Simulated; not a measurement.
A run. Input:

Input:
```yaml
crystal:
  lattice:
    - [0.0, 2.8438686283, 2.8438686283]
    - [2.8438686283, 0.0, 2.8438686283]
    - [2.8438686283, 2.8438686283, 0.0]
  atoms:
    - { symbol: Cd, position: [0.5, 0.5, 0.5] }
    - { symbol: Se, position: [0.0, 0.0, 0.0] }
kpoints:
  mp_grid: { grid: [6, 6, 6] }
hamiltonian:
  xc: hse06
  pseudopotentials: { kind: paw }
magnetization: { noncollinear: true, spin_orbit: true }
scf:
  n_extra_bands: 12
  occupations: { method: gaussian, width: 0.02 }
output:
  eigenvalues: true
  eigenstates:
    e_range: [-9.0, 8.5]
    kpoints:
      - [0.0, 0.195312, -0.195313]  # VBM
      - [0.5, 0.0, 0.5]  # CBM
      - [0.0, 0.0, 0.0]  # GAMMA
      - [0.5, 0.0, 0.5]  # X
      - [0.5, 0.5, 0.5]  # L
      - [0.5, 0.25, 0.75]  # W
      - [0.375, 0.375, 0.75]  # K
      - [0.625, 0.25, 0.625]  # U
```

Output (shortened):

```
Pseudopotential: Cd, paw_fr, valence charge 20
Pseudopotential: Se, paw_fr, valence charge 16
Functional definition: HSE06
non-collinear run that drives no moment, with spin-orbit …
Crystal: 2 atoms, lattice volume = 46.000 Å³
Basis set: ecut = 420 eV, 893 PW (Γ)
Bands: 48, of which v1, the nominal top of the filled ones, is band 36 counted from 1 (35 counted from 0)
Symmetry: 48 space group operations + 48 with time reversal
k-points: 16 of 216
Projection manifold: j_resolved (fully-relativistic pseudo-atomic orbitals)
SCF iter   1: F=—  HF=-13727.862492 eV  |F-HF|=—  |Δ(HF+E_count)|=         —  Δρ=5.76e-2  dr2=1.42e0  dr2_m=0.00e0 (ungated)  ethr=1.00e-1  |M|=0.00e0 ∫|m|=0.00e0 μB  |m|>n=0.0e0 m-floor=0.0e0 τ_xc=0.0e0  β_m=0.30  ⟨swp⟩=6.2  Hψ=2582  notcnv=0
preconditioner: auto → none
SCF iter   2: F=—  HF=-13727.402366 eV  |F-HF|=—  |Δ(HF+E_count)|=   4.60e-1  Δρ=2.37e-2  dr2=1.60e-1  dr2_m=0.00e0 (ungated)  ethr=3.95e-3  |M|=0.00e0 ∫|m|=0.00e0 μB  |m|>n=0.0e0 m-floor=0.0e0 τ_xc=0.0e0  β_m=0.36  ⟨swp⟩=3.5  Hψ=1946  notcnv=0  defer=2
SCF iter   3: F=—  HF=-13727.354321 eV  |F-HF|=—  |Δ(HF+E_count)|=   4.80e-2  Δρ=1.18e-2  dr2=3.20e-2  dr2_m=0.00e0 (ungated)  ethr=4.46e-4  |M|=0.00e0 ∫|m|=0.00e0 μB  |m|>n=0.0e0 m-floor=0.0e0 τ_xc=0.0e0  β_m=0.59  ⟨swp⟩=3.6  Hψ=1730  notcnv=0  defer=8
iter 4 solved again at ethr=2.98e-7 eV; its pass at ethr=8.90e-5 eV (dr2=1.07e-4 eV) is discarded
SCF iter   4: F=—  HF=-13727.344577 eV  |F-HF|=—  |Δ(HF+E_count)|=   9.74e-3  Δρ=5.23e-4  dr2=1.38e-4  dr2_m=0.00e0 (ungated)  ethr=2.98e-7  |M|=0.00e0 ∫|m|=0.00e0 μB  |m|>n=0.0e0 m-floor=0.0e0 τ_xc=0.0e0  β_m=0.59  ⟨swp⟩=4.4  Hψ=3772  notcnv=0  defer=14
SCF iter   5: F=—  HF=-13727.344573 eV  |F-HF|=—  |Δ(HF+E_count)|=   4.17e-6  Δρ=2.00e-4  dr2=8.40e-6  dr2_m=0.00e0 (ungated)  ethr=2.98e-7  |M|=0.00e0 ∫|m|=0.00e0 μB  |m|>n=0.0e0 m-floor=0.0e0 τ_xc=0.0e0  β_m=0.68  ⟨swp⟩=3.2  Hψ=1674  notcnv=0  defer=8
SCF iter   6: F=—  HF=-13727.344582 eV  |F-HF|=—  |Δ(HF+E_count)|=   9.54e-6  Δρ=5.97e-5  dr2=1.34e-6  dr2_m=0.00e0 (ungated)  ethr=2.33e-8  |M|=0.00e0 ∫|m|=0.00e0 μB  |m|>n=0.0e0 m-floor=0.0e0 τ_xc=0.0e0  β_m=0.65  ⟨swp⟩=3.4  Hψ=1666  notcnv=0  defer=8
SCF iter   7: F=—  HF=-13727.344582 eV  |F-HF|=—  |Δ(HF+E_count)|=   2.77e-7  Δρ=8.63e-6  dr2=4.52e-8  dr2_m=0.00e0 (ungated)  ethr=3.73e-9  |M|=0.00e0 ∫|m|=0.00e0 μB  |m|>n=0.0e0 m-floor=0.0e0 τ_xc=0.0e0  β_m=0.79  ⟨swp⟩=3.2  Hψ=1568  notcnv=0  defer=8
SCF iter   8: F=—  HF=-13727.344582 eV  |F-HF|=—  |Δ(HF+E_count)|=   1.83e-8  Δρ=9.98e-7  dr2=4.15e-10  dr2_m=0.00e0 (ungated)  ethr=1.26e-10  |M|=0.00e0 ∫|m|=0.00e0 μB  |m|>n=0.0e0 m-floor=0.0e0 τ_xc=0.0e0  β_m=0.81  ⟨swp⟩=3.2  Hψ=1764  notcnv=0  defer=8
SCF iter   9: F=-13727.344582 eV  HF=-13727.344582 eV  |F-HF|=9.09e-12  |Δ(HF+E_count)|=  5.33e-10  Δρ=1.97e-7  dr2=1.37e-11  dr2_m=0.00e0 (ungated)  ethr=2.27e-12 (applied; sched 1.15e-12)  |M|=0.00e0 ∫|m|=0.00e0 μB  |m|>n=0.0e0 m-floor=0.0e0 τ_xc=0.0e0  …
SCF 1 converged in 9 iterations: F = -13727.344582 eV  dr2 = 1.37e-11
Crystal: 2 atoms, lattice volume = 46.000 Å³
Projection manifold: j_resolved (fully-relativistic pseudo-atomic orbitals)
Exchange kernel: α = 0.2500, screened, ω = 0.2079 Å⁻¹, Wigner–Seitz truncation, v(0) = 1046.6568 eV·Å³, q-mesh 6×6×6, nearest image of the exchange supercell L …
Frozen-core exchange: fock
iter 1 solved again at ethr=5.81e-5 eV; its pass at ethr=1.00e-1 eV (dr2=2.09e-2 eV) is discarded
SCF iter   1: F=—  HF=-13728.129375 eV  |F-HF|=—  |Δ(HF+E_count)|=         —  Δρ=7.65e-3  dr2=2.25e-2  dr2_m=0.00e0 (ungated)  ethr=5.81e-5  |M|=0.00e0 ∫|m|=0.00e0 μB  |m|>n=0.0e0 m-floor=0.0e0 τ_xc=0.0e0  β_m=0.30  ⟨swp⟩=4.3  Hψ=3730  notcnv=0
preconditioner: auto → none
SCF iter   2: F=—  HF=-13728.135426 eV  |F-HF|=—  |Δ(HF+E_count)|=   6.05e-3  Δρ=5.58e-3  dr2=9.71e-3  dr2_m=0.00e0 (ungated)  ethr=5.67e-5  |M|=0.00e0 ∫|m|=0.00e0 μB  |m|>n=0.0e0 m-floor=0.0e0 τ_xc=0.0e0  β_m=0.47  ⟨swp⟩=3.3  Hψ=1752  notcnv=0  defer=2
SCF iter   3: F=—  HF=-13728.133253 eV  |F-HF|=—  |Δ(HF+E_count)|=   2.17e-3  Δρ=1.85e-3  dr2=1.05e-3  dr2_m=0.00e0 (ungated)  ethr=2.69e-5  |M|=0.00e0 ∫|m|=0.00e0 μB  |m|>n=0.0e0 m-floor=0.0e0 τ_xc=0.0e0  β_m=0.53  ⟨swp⟩=3.3  Hψ=2026  notcnv=0  defer=2
SCF iter   4: F=—  HF=-13728.132803 eV  |F-HF|=—  |Δ(HF+E_count)|=   4.50e-4  Δρ=7.45e-4  dr2=1.06e-4  dr2_m=0.00e0 (ungated)  ethr=2.64e-6  |M|=0.00e0 ∫|m|=0.00e0 μB  |m|>n=0.0e0 m-floor=0.0e0 τ_xc=0.0e0  β_m=0.61  ⟨swp⟩=3.2  Hψ=1840  notcnv=0  defer=2
SCF iter   5: F=-13728.132795 eV  HF=-13728.132801 eV  |F-HF|=5.47e-6  |Δ(HF+E_count)|=   2.01e-6  Δρ=1.95e-4  dr2=1.23e-5  dr2_m=0.00e0 (ungated)  ethr=2.91e-7  |M|=0.00e0 ∫|m|=0.00e0 μB  |m|>n=0.0e0 m-floor=0.0e0 τ_xc=0.0e0  ⟨swp⟩=2.4  Hψ=1368  notcnv=0  defer=6
SCF 2 stopped early in 5 iterations: F = -13728.132795 eV  dr2 = 1.23e-5
hybrid outer 1: dexx = +1.541e-2 eV, tail = 1.01e-4 eV
Crystal: 2 atoms, lattice volume = 46.000 Å³
Projection manifold: j_resolved (fully-relativistic pseudo-atomic orbitals)
Exchange kernel: α = 0.2500, screened, ω = 0.2079 Å⁻¹, Wigner–Seitz truncation, v(0) = 1046.6568 eV·Å³, q-mesh 6×6×6, nearest image of the exchange supercell L …
Frozen-core exchange: fock
SCF iter   1: F=—  HF=-13728.132974 eV  |F-HF|=—  |Δ(HF+E_count)|=         —  Δρ=7.32e-5  dr2=1.06e-6  dr2_m=0.00e0 (ungated)  ethr=1.40e-6  |M|=0.00e0 ∫|m|=0.00e0 μB  |m|>n=0.0e0 m-floor=0.0e0 τ_xc=0.0e0  β_m=0.30  ⟨swp⟩=4.3  Hψ=1636  notcnv=0
preconditioner: auto → none
SCF iter   2: F=—  HF=-13728.132975 eV  |F-HF|=—  |Δ(HF+E_count)|=   1.02e-6  Δρ=5.25e-5  dr2=4.09e-7  dr2_m=0.00e0 (ungated)  ethr=2.77e-9  |M|=0.00e0 ∫|m|=0.00e0 μB  |m|>n=0.0e0 m-floor=0.0e0 τ_xc=0.0e0  β_m=0.38  ⟨swp⟩=4.2  Hψ=2324  notcnv=0
SCF iter   3: F=-13728.132975 eV  HF=-13728.132975 eV  |F-HF|=2.10e-8  |Δ(HF+E_count)|=   5.16e-8  Δρ=2.68e-5  dr2=8.38e-8  dr2_m=0.00e0 (ungated)  ethr=1.11e-9  |M|=0.00e0 ∫|m|=0.00e0 μB  |m|>n=0.0e0 m-floor=0.0e0 τ_xc=0.0e0  ⟨swp⟩=3.6  Hψ=1668  notcnv=0  defer=6
SCF 3 converged in 3 iterations: F = -13728.132975 eV  dr2 = 8.38e-8
hybrid outer 2: dexx = +8.306e-7 eV, tail = 2.98e-7 eV, Δε = 5.18e-3 eV (about 4.62e-4 eV left of the loop's levels)
NSCF: frozen V_eff on 8 k-points
hybrid SCF converged: 2 outer / 8 inner (+9 warm-up), last move |dexx| = 8.31e-7 eV, tail = 2.98e-7 eV
Stability not checked (fock_operator)
Magnetization: |M| = 0.0000 μB,  M = (+0.0000, +0.0000, +0.0000) μB
Absolute magnetization: 0.0000 μB (∫|m|)
  site 0: m = (+0.0000, +0.0000, +0.0000) μB, |m| = 0.0000 μB  (R = 1.17 Å)
  site 1: m = (+0.0000, +0.0000, +0.0000) μB, |m| = 0.0000 μB  (R = 1.17 Å)
Free energy (F): -13728.132975 eV
Frozen-core exchange: fock
Harris-Foulkes:  -13728.132975 eV  (|F-HF|=2.10e-8)
Internal energy: -13728.132975 eV  (E = F + TS)
E sigma→0 (E₀):  -13728.132975 eV
Fermi energy:    10.234539 eV
--- Per-component energies (eV) ---
  E_band       = -894.277183
  E_kinetic    = 624.038885
  E_local      = -5434.789198  (includes V_loc(G=0)·N_el)
  E_nonlocal   = -562.999990
  E_hartree    = 2615.674171
  E_xc         = -224.694574
  E_vxc        = -254.056136  (∫ρ·V_xc dr)
  E_exx        = -156.537921  (= α·E_x^exact, valence–valence)
  E_paw        = -5897.062602  (= ΣΔE_a)
  E_vpaw       = -184.737246  (= ΣTr[D̂ρ^β])
  E_aug_tail   = -0.000489  (compensation charges beyond the density's cutoff)
  E_ewald      = -4690.099368
  E_core_change = -1.661889  (= ΣΔE_core)
  E_smearing   =  0.000000  (= −TS)
  E_closure    =  0.000000  (closes the sum)
  Σ components = -13728.132975   (vs F -13728.132975, Δ=0.00e0)
  [band-id]    e_kinetic+e_local+e_nonlocal+2·e_hartree+e_vxc+2·e_exx+e_vpaw+e_augmentation_tail = -894.271673   (vs E_band -894.277183, Δ=5.51e-3)
--- Band table (eV; the first three rows and the last of 16) ---
  k-point 0: bands = ["-97.1536", "-97.1536", "-60.9761", "-60.9761", "-55.0819", "-55.0819", "-55.0819", "-55.0819", "-40.8963", "-40.8963", "-40.8963", "-40.8963", "-39.9840", "-39.9840", "-39.9840", "-39.9840", "-39.9813", "-39.9813", "-4.2248", "-4.2248", …
  k-point 1: bands = ["-97.1536", "-97.1536", "-60.9761", "-60.9761", "-55.0820", "-55.0820", "-55.0819", "-55.0819", "-40.8963", "-40.8963", "-40.8962", "-40.8962", "-39.9840", "-39.9840", "-39.9840", "-39.9840", "-39.9813", "-39.9813", "-3.9941", "-3.9941", …
  k-point 2: bands = ["-97.1536", "-97.1536", "-60.9761", "-60.9761", "-55.0823", "-55.0823", "-55.0819", "-55.0819", "-40.8962", "-40.8962", "-40.8962", "-40.8962", "-39.9840", "-39.9840", "-39.9839", "-39.9839", "-39.9812", "-39.9812", "-3.4520", "-3.4520", …
  k-point 15: bands = ["-97.1536", "-97.1536", "-60.9761", "-60.9761", "-55.0823", "-55.0823", "-55.0821", "-55.0821", "-40.8962", "-40.8962", "-40.8962", "-40.8962", "-39.9839", "-39.9839", "-39.9839", "-39.9839", "-39.9812", "-39.9812", "-3.2431", …
```

Cost: roughly 6 core-minutes on shared cores.

The points marked VBM and CBM come from a semilocal run.

Space group Fm-3m (rock salt). This is a known high-pressure phase of the composition, computed here at zero pressure and temperature. The HSE06 relaxation kept the symmetry of its start; its stability against distortions is not shown here.

Potentials: the later of the program's two PAW sets.

The program is a plane-wave DFT code.
